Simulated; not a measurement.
Mg:
```xyz
3
Lattice="5.7783 0.0000 0.0000 0.0000 5.7783 0.0000 0.0000 0.0000 26.0000" Properties=species:S:1:pos:R:3 pbc="T T F"
Mg     0.0000     0.0000    13.0000
Mg     2.8892     0.0000    13.0000
Mg     0.0000     2.8892    13.0000
```
The layer is periodic in x and y and isolated along z.

Relaxed with r²SCAN+D4.

### Question
All from plane-wave PAW r²SCAN+D4, unless another level is named. Give the electronic character.

### Answer
metallic.

### Question
And the work function?

### Answer
3.14 eV.

Space group P4/mmm. The layer was typed in or built on a layer type; whether it exists free-standing was not checked. It is flat by the symmetry kept. The r²SCAN+D4 relaxation kept the symmetry of its start; its stability against distortions is not shown here. The pairwise dispersion correction was not fitted to metals.

Potentials: the later of the program's two PAW sets.
